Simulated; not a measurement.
MgF$_{2}$:
```yaml
crystal:
  lattice:
    - [4.63847, 0.00000, 0.00000]
    - [0.00000, 4.64009, 0.00000]
    - [0.00000, 0.00000, 3.06237]
  atoms:
    - { symbol: Mg, position: [0.50000, 0.50000, 0.50000] }
    - { symbol: Mg, position: [0.00000, 0.00000, 0.00000] }
    - { symbol: F, position: [0.80325, 0.19643, 0.50000] }
    - { symbol: F, position: [0.19675, 0.80357, 0.50000] }
    - { symbol: F, position: [0.30325, 0.30357, 0.00000] }
    - { symbol: F, position: [0.69675, 0.69643, 0.00000] }
```

Relaxed with PBEsol. Independent-particle spectrum: no excitons, no local fields, no scissors shift; 0.1 eV broadening; ε₁ of the summed bands alone.

**Question.** Tabulate the dielectric function from PBEsol (plane waves, PAW).

**Answer.** 

| E (eV) | ε₁ xx | ε₂ xx | ε₁ zz | ε₂ zz |
|---|---|---|---|---|
| 0.0 | 1.87 | 0.00 | 1.92 | 0.00 |
| 0.5 | 1.87 | 0.00 | 1.92 | 0.00 |
| 1.0 | 1.88 | 0.00 | 1.93 | 0.00 |
| 1.5 | 1.88 | 0.00 | 1.93 | 0.00 |
| 2.0 | 1.89 | 0.00 | 1.94 | 0.00 |
| 2.5 | 1.90 | 0.00 | 1.95 | 0.00 |
| 3.0 | 1.92 | 0.00 | 1.97 | 0.00 |
| 3.5 | 1.94 | 0.00 | 1.99 | 0.00 |
| 4.0 | 1.96 | 0.00 | 2.01 | 0.00 |
| 4.5 | 1.99 | 0.00 | 2.04 | 0.00 |
| 5.0 | 2.02 | 0.00 | 2.07 | 0.00 |
| 5.5 | 2.07 | 0.00 | 2.12 | 0.00 |
| 6.0 | 2.13 | 0.00 | 2.17 | 0.00 |
| 6.5 | 2.22 | 0.00 | 2.25 | 0.00 |
| 7.0 | 2.38 | 0.00 | 2.36 | 0.00 |
| 7.5 | 2.56 | 0.33 | 2.60 | 0.01 |
| 8.0 | 2.45 | 0.51 | 2.71 | 0.42 |
| 8.5 | 2.37 | 0.60 | 2.61 | 0.61 |
| 9.0 | 2.31 | 0.67 | 2.53 | 0.72 |
| 9.5 | 2.26 | 0.73 | 2.47 | 0.80 |
| 10.0 | 2.22 | 0.78 | 2.42 | 0.88 |
| 10.5 | 2.19 | 0.82 | 2.38 | 0.94 |
| 11.0 | 2.17 | 0.87 | 2.35 | 1.01 |
| 11.5 | 2.15 | 0.93 | 2.33 | 1.09 |
| 12.0 | 2.12 | 1.06 | 2.32 | 1.20 |

**Question.** From ε at 8.3 eV (xx: 2.40 + 0.57i), find n, k, the normal reflectivity and the absorption coefficient.

**Answer.** n = 1.56, k = 0.183, R = 5 %, α = 2kE/ħc = 150000 cm⁻¹.

With all bands, ε∞ without local fields is 2.06 (xx = yy), 2.11 (zz). DFPT, with local fields, gives 2.03 (xx = yy), 2.06 (zz).

Space group P4_2/mnm (rutile). The PBEsol relaxation kept the symmetry of its start; phonons on a q-mesh show no instability.

Potentials: the later of the program's two PAW sets.
